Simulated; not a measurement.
Unnamed-code input:

Unnamed-code input:
```yaml
crystal:
  lattice:
    - [1.6521314937, 0.9538585626, 5.47053]
    - [-1.6521314937, 0.9538585626, 5.47053]
    - [0.0, -1.9077171253, 5.47053]
  atoms:
    - { symbol: Cd, position: [0.0, 0.0, 0.0] }
    - { symbol: Sn, position: [0.5, 0.5, 0.5] }
    - { symbol: N, position: [0.758527, 0.758527, 0.758527] }
    - { symbol: N, position: [0.241473, 0.241473, 0.241473] }
kpoints:
  mp_grid: { grid: [8, 8, 8] }
basis: { xc_grid: 2 }
hamiltonian:
  xc: pbe
  pseudopotentials: { paw: { folder: ./paw }, kind: paw }
scf:
  occupations: { method: gaussian, width: 0.05 }
relax:
  f_tol: 0.02
  max_steps: 150
  cell: {}
output: { eigenvalues: true }
```

Output (shortened):

```
Relaxation: its limit of steps is 150 (relax.max_steps)
basis.fft_grid_basis auto: the FFT boxes are laid along the combinations [[1, 0, -1], [0, 1, -1], [0, 0, 1]] of the cell's own vectors, 3.304, 3.304 and 5.794 …
Pseudopotentials: kind: paw
Pseudopotential: Cd, paw, valence charge 20
Pseudopotential: Sn, paw, valence charge 14
Pseudopotential: N, paw, valence charge 5
Functional definition: PBE
Crystal: 4 atoms, lattice volume = 51.726 Å³
Basis set: ecut = 420 eV, 1033 PW (Γ), FFT grids on a1−a3, a2−a3, a3, exchange–correlation on 48×48×80 points (8 copies of the dense FFT grid, shifted against one another)
Bands: 27, of which v1, the nominal top of the filled ones, is band 22 counted from 1 (21 counted from 0)
Symmetry: 12 space group operations
Space group: R-3m (ITA 166), of the structure as read, at distance tolerance 3.7e-5 Å
k-points: 65 of 512
Initial density: superposition of atomic densities (chi_scale 0.1, normalization cell, long waves kept (reshape's long-wave potential 0.19 eV rms))
Initial wavefunctions: pseudopotential atomic-orbital guess
Eigensolver: davidson
Functional: x = pbe(κ = 0.804, μ = 0.2195149727645171), c = pbe(β = 0.06672455060314922)
all-band conjugate gradients solve this SCF's bands
the last iteration of the SCF fills more bands at one k-point than at another …
SCF 1 converged in 8 iterations: F = -15045.114629 eV  dr2 = 1.85e-9
relax step   1: F+E_penalty+E_count = -15045.11462939 eV  Δ(F+E_penalty+E_count) = +0.000e0 eV  max|allowed force component| = 5.939e-1 eV/Å  Δτ_max = 0.0000 Å  P = +1.775 GPa  Ω = 51.726 Å³  (8 SCF iters, dr2 threshold 1.00e-7 eV, accepted)
density extrapolation: transplant  |δρ|_rms = 4.495e-2 e/Å³  SAD shift = 8.630e-2 e/Å³
Crystal: 4 atoms, lattice volume = 53.032 Å³
Basis set: ecut = 420 eV, 1051 PW (Γ), FFT grids on a1−a3, a2−a3, a3, exchange–correlation on 48×48×80 points (8 copies of the dense FFT grid, shifted against one another)
Initial density: handed on by an earlier stage of this run
Initial wavefunctions: those handed on with the density
the last iteration of the SCF fills more bands at one k-point than at another …
SCF 2 converged in 6 iterations: F = -15045.151425 eV  dr2 = 1.17e-8
relax step   2: F+E_penalty+E_count = -15045.15142549 eV  Δ(F+E_penalty+E_count) = -3.680e-2 eV  max|allowed force component| = 5.190e-2 eV/Å  Δτ_max = 0.0571 Å  P = -1.007 GPa  Ω = 53.032 Å³  energy of the carried Pulay correction = -1.813e-3 eV  (6 SCF …
density extrapolation: transplant  |δρ|_rms = 4.461e-2 e/Å³  SAD shift = 3.247e-2 e/Å³
Crystal: 4 atoms, lattice volume = 52.778 Å³
the last iteration of the SCF fills more bands at one k-point than at another …
SCF 3 converged in 6 iterations: F = -15045.161530 eV  dr2 = 9.49e-9
relax step   3: F+E_penalty+E_count = -15045.16153000 eV  Δ(F+E_penalty+E_count) = -1.010e-2 eV  max|allowed force component| = 1.266e-1 eV/Å  Δτ_max = 0.0061 Å  P = -0.193 GPa  Ω = 52.778 Å³  energy of the carried Pulay correction = -1.463e-3 eV  (6 SCF …
density extrapolation: transplant  |δρ|_rms = 4.483e-2 e/Å³  SAD shift = 1.049e-2 e/Å³
Crystal: 4 atoms, lattice volume = 52.646 Å³
the last iteration of the SCF fills more bands at one k-point than at another …
SCF 4 converged in 6 iterations: F = -15045.163789 eV  dr2 = 1.68e-10
relax step   4: F+E_penalty+E_count = -15045.16378868 eV  Δ(F+E_penalty+E_count) = -2.259e-3 eV  max|allowed force component| = 1.066e-2 eV/Å  Δτ_max = 0.0082 Å  P = +0.005 GPa  Ω = 52.646 Å³  energy of the carried Pulay correction = -1.281e-3 eV  (6 SCF …
Crystal: 4 atoms, lattice volume = 52.646 Å³
Initial wavefunctions: pseudopotential atomic-orbital guess (no wavefunctions were taken with the density)
the last iteration of the SCF fills more bands at one k-point than at another …
SCF 5 converged in 6 iterations: F = -15045.165538 eV  dr2 = 8.78e-12
relax step   5: F+E_penalty+E_count = -15045.16553765 eV  Δ(F+E_penalty+E_count) = -1.749e-3 eV  max|allowed force component| = 1.099e-2 eV/Å  Δτ_max = 0.0000 Å  P = +0.053 GPa  Ω = 52.646 Å³  stress off target by 1.33e-1 GPa  SCF on the basis re-selected at …
density extrapolation: transplant  |δρ|_rms = 4.485e-2 e/Å³  SAD shift = 1.210e-3 e/Å³
Crystal: 4 atoms, lattice volume = 52.676 Å³
the last iteration of the SCF fills more bands at one k-point than at another …
SCF 6 converged in 6 iterations: F = -15045.165508 eV  dr2 = 9.12e-12
relax step   6: F+E_penalty+E_count = -15045.16550765 eV  Δ(F+E_penalty+E_count) = +3.000e-5 eV  max|allowed force component| = 3.786e-3 eV/Å  Δτ_max = 0.0008 Å  P = -0.054 GPa  Ω = 52.676 Å³  energy of the carried Pulay correction = -4.220e-5 eV  (6 SCF …
density extrapolation: transplant  |δρ|_rms = 4.482e-2 e/Å³  SAD shift = 4.819e-4 e/Å³
Crystal: 4 atoms, lattice volume = 52.659 Å³
the last iteration of the SCF fills more bands at one k-point than at another …
SCF 7 converged in 6 iterations: F = -15045.165534 eV  dr2 = 1.04e-12
relax step   7: F+E_penalty+E_count = -15045.16553403 eV  Δ(F+E_penalty+E_count) = -2.638e-5 eV  max|allowed force component| = 1.828e-5 eV/Å  Δτ_max = 0.0002 Å  P =  0.000 GPa  Ω = 52.659 Å³  energy of the carried Pulay correction = -1.954e-5 eV  (6 SCF …
Crystal: 4 atoms, lattice volume = 52.659 Å³
the last iteration of the SCF fills more bands at one k-point than at another …
SCF 8 converged in 8 iterations: F = -15045.165556 eV  dr2 = 1.13e-16
relax step   8: F+E_penalty+E_count = -15045.16555558 eV  Δ(F+E_penalty+E_count) = -2.155e-5 eV  max|allowed force component| = 2.156e-5 eV/Å  Δτ_max = 0.0000 Å  P = +0.000 GPa  Ω = 52.659 Å³  stress off target by 1.31e-3 GPa  SCF on the basis re-selected at …
SCF converged after 8 iterations
Stability not checked: this state was not tested for a lower state beside it, because too few of the mixer's solves of this state at the end of the SCF gave a …
Free energy (F): -15045.165556 eV
Harris-Foulkes:  -15045.165556 eV  (|F-HF|=1.82e-12)
Internal energy: -15045.165281 eV  (E = F + TS)
E sigma→0 (E₀):  -15045.165418 eV
Entropy (-TS):   -0.000274 eV (-0.069 meV/atom)
Fermi energy:    13.557441 eV
--- Per-component energies (eV) ---
  E_band       = -356.663643
  E_kinetic    = 862.210538
  E_local      = -3974.663354  (includes V_loc(G=0)·N_el)
  E_nonlocal   = 337.835314
  E_hartree    = 1884.819388
  E_xc         = -399.909055
  E_vxc        = -425.567352  (∫ρ·V_xc dr)
  E_paw        = -8728.058946  (= ΣΔE_a)
  E_vpaw       = -926.119762  (= ΣTr[D̂ρ^β])
  E_aug_tail   = 0.002196  (compensation charges beyond the density's cutoff)
  E_ewald      = -5027.401362
  E_smearing   = -0.000274  (= −TS)
  E_closure    =  0.000000  (closes the sum)
  Σ components = -15045.165556   (vs F -15045.165556, Δ=0.00e0)
--- Forces (eV/Å), atoms counted from 1 ---
  atom   1  Cd     0.00000000     0.00000000     0.00000000
  atom   2  Sn     0.00000000     0.00000000     0.00000000
  atom   3  N      0.00000000     0.00000000     0.00002156
  atom   4  N      0.00000000     0.00000000    -0.00002156
  max |Σ_I F_I| component: 9.25e-18 eV/Å
--- Stress (GPa, compression-positive) ---
       -0.000577       0.000000       0.000000
        0.000000      -0.000577       0.000000
        0.000000       0.000000       0.001308
  P = ⅓ Tr σ = 0.0001 GPa (0.001 kbar)
  The stress holds the Pulay correction. Without it, at fixed plane waves, as pw.x and ABINIT print it: P = -0.2200 GPa
  The stress includes an estimate of the error left by incomplete SCF convergence (largest component 0.0000 GPa).
--- Band table (eV; the first three rows and the last of 65) ---
  k-point 0: bands = ["-87.9837", "-49.0649", "-49.0649", "-49.0476", "-7.3346", "-7.3147", "-7.3147", "-7.1901", "-7.1901", "-2.2310", "0.1581", "5.3497", "5.7721", "5.7721", "6.1366", "6.1366", "7.3651", "12.4974", "12.5881", "12.5881", "13.1808", …
  k-point 1: bands = ["-87.9836", "-49.0669", "-49.0654", "-49.0473", "-7.3454", "-7.3082", "-7.2869", "-7.2153", "-7.1938", "-2.0200", "0.2918", "5.4537", "5.7516", "5.8527", "6.1078", "6.1083", "7.5221", "11.0141", "11.8913", "12.3975", "12.8872", …
  k-point 2: bands = ["-87.9834", "-49.0718", "-49.0667", "-49.0468", "-7.4251", "-7.2784", "-7.2357", "-7.2347", "-7.1869", "-1.4181", "0.6119", "5.4628", "5.8279", "5.9799", "6.0464", "6.1143", "8.0261", "9.3754", "10.3482", "11.9354", "12.7793", "12.9390", …
  k-point 64: bands = ["-87.9837", "-49.0649", "-49.0649", "-49.0476", "-7.3339", "-7.3146", "-7.3146", "-7.1898", "-7.1898", "-1.9832", "-0.3404", "5.5620", "5.7646", "5.7646", "6.1354", "6.1354", "8.6971", "9.5818", "12.9063", "12.9063", "12.9498", …
  band table: 27 of 27 bands, residual norms ≤ 1.0e-3 eV
--- Relaxed structure (6 steps of the walk, 6 accepted, 2 SCFs on fresh bases) ---
  F+E_penalty+E_count = -15045.16555558 eV   max|allowed force component| = 2.156e-5 eV/Å   (the final SCF, on the basis selected at the relaxed cell)
to start a new deck from the relaxed geometry:
  cell:  # Å, volume = 52.6591 Å³
    - [1.6461264183566162, 0.950391530741255, 5.6099203672384785]
    - [-1.6461264183566162, 0.950391530741255, 5.6099203672384785]
    - [0.0, -1.9007830615337853, 5.609920367229792]
  atoms:
    - { symbol: Cd, position: [1.602032629528133e-19, 1.6020326295281408e-19, 1.6020326295895214e-19] }
    - { symbol: Sn, position: [0.49999999999999983, 0.49999999999999983, 0.5] }
    - { symbol: N, position: [0.7618339082608828, 0.7618339082608828, 0.761833908260883] }
    - { symbol: N, position: [0.23816609173911713, 0.23816609173911713, 0.23816609173911718] }
```

Cost: very roughly 40 core-seconds on shared cores.

The start of the workflow was typed in or built on a structure type; neither database checked (COD, Materials Project) lists it. Its standing as an ambient phase is unchecked. Symmetry was held in the PBE relaxation; whether a distortion lowers the energy is not shown. Its formation energy is positive at this level, so the cell may be metastable or incomplete. Scalar-relativistic: spin–orbit coupling is off unless named, which matters more the heavier the elements.

Potentials: the earlier of the program's two PAW sets.

The unnamed code is a plane-wave DFT program.
